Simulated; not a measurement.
## AlB2W2, first-principles data

AlB2W2:
```cif
data_AlB2W2
_chemical_formula_sum 'W2 Al1 B2'
_space_group_name_H-M_alt 'P 1'
_space_group_IT_number 1
_cell_length_a 3.00156
_cell_length_b 3.00156
_cell_length_c 7.43056
_cell_angle_alpha 90.000
_cell_angle_beta 90.000
_cell_angle_gamma 120.000
loop_
_space_group_symop_operation_xyz
  'x, y, z'
loop_
_atom_site_label
_atom_site_type_symbol
_atom_site_fract_x
_atom_site_fract_y
_atom_site_fract_z
_atom_site_occupancy
W1 W 0.33333 0.66667 0.70971 1
W2 W 0.33333 0.66667 0.29029 1
Al1 Al 0.00000 0.00000 0.00000 1
B1 B 0.00000 0.00000 0.50000 1
B2 B 0.66667 0.33333 0.50000 1
```

Space group P-6m2 (No. 187); conventional cell a = 3.0016 Å, b = 3.0016 Å, c = 7.4306 Å, α = 90.00°, β = 90.00°, γ = 120.00°.

Method: DFT-r²SCAN with PAW potentials. The cell and atoms are relaxed at this level. Other levels are named where they apply.

### Cell and energy

```yaml
volume_per_atom: 11.60 Å³
density: 11.92 g/cm³
Formation energy from the elements (no fitted shifts): -0.18 eV/atom
```

### Electronic structure

```yaml
electronic_character: metallic (no gap)
Density of states at the Fermi level: 0.57 states/eV per atom (mean over ±0.08 eV)
Gap with spin–orbit coupling: none (metallic)
```

### Mechanics

```yaml
Bulk modulus (Birch–Murnaghan fit): 239 GPa
Pressure derivative B′: 5.2
```

### Charges

```yaml
bader_charges: W +0.06, Al +1.07, B -0.59 e
```

The start of the workflow was typed in or built on a structure type; neither database checked (COD, Materials Project) lists it. Whether it is the stable phase at ambient conditions was not checked. Symmetry was held in the r²SCAN relaxation; its stability against distortions is not shown here. No spin polarisation was allowed. The references are the lowest solids computed at this level, not always the standard phases. Spin–orbit coupling is left out wherever it is not named.

Potentials: the earlier of the program's two PAW sets. The files were generated under PBE; for other functionals the program regenerates the frozen cores, and for LDA and PBEsol the local potential too.
